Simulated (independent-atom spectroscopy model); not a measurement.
Simulated survey. Each area is atoms × Dirac-Hartree-Slater cross section × dipole angular factor (unpolarised light) × TPP-2M mean free path, with flat transmission and tabulated elemental binding energies, so there are no chemical shifts. The TPP-2M gap parameter is set to 0, which shortens the paths if the solid is an insulator. At this photon energy non-dipole terms are ignored and TPP-2M is extrapolated. Listed are full shells bound by more than 14 eV, with kinetic energy above 150 eV and area above 1 % of the strongest (a doublet is listed only if both partners pass the cuts on binding and kinetic energy, and then whole if its stronger partner passes 1 %); Auger lines and the 2s levels of N, O and F are left out, and shallow levels are bands in real solids. Conditions: photon energy 5414.7 eV, 60° between source and analyser; density 15.257 g/cm³.

Q: Which composition gives this spectrum?

```csv
binding energy (eV),relative intensity
26.3,1.6
57.2,4.9
74.2,2.8
83.9,4.5
87.6,3.6
107.2,2.6
153.6,8.7
293.2,7.7
333.5,4.2
335.1,26.1
353.2,19.5
414.2,3.9
546.3,26.9
642.7,14.0
762.1,11.3
1292.0,23.4
1333.0,17.1
1676.0,27.6
1842.0,14.4
2047.0,11.0
2206.0,100.0
2291.0,72.6
2743.0,69.7
3148.0,30.1
3425.0,19.2
```

In this model the signal per atom, relative to the largest, is 0.553 for the peak at 1676.0, 1.00 for the peak at 2206.0.

A. DyAu₃
B. DyAu₂
C. DyAu
D. Dy₂Au

A: B. Assignments: 26.3 Dy 5p, 57.2 Au 5p3/2, 74.2 Au 5p1/2, 83.9 Au 4f7/2, 87.6 Au 4f5/2, 107.2 Au 5s, 153.6 Dy 4d, 293.2 Dy 4p3/2, 333.5 Dy 4p1/2, 335.1 Au 4d5/2, 353.2 Au 4d3/2, 414.2 Dy 4s, 546.3 Au 4p3/2, 642.7 Au 4p1/2, 762.1 Au 4s, 1292.0 Dy 3d5/2, 1333.0 Dy 3d3/2, 1676.0 Dy 3p3/2, 1842.0 Dy 3p1/2, 2047.0 Dy 3s, 2206.0 Au 3d5/2, 2291.0 Au 3d3/2, 2743.0 Au 3p3/2, 3148.0 Au 3p1/2, 3425.0 Au 3s. Intensity over signal per atom gives Dy 27.6/0.553 ≈ 50, Au 100.0/1.00 ≈ 100, in the ratio 1 : 2.
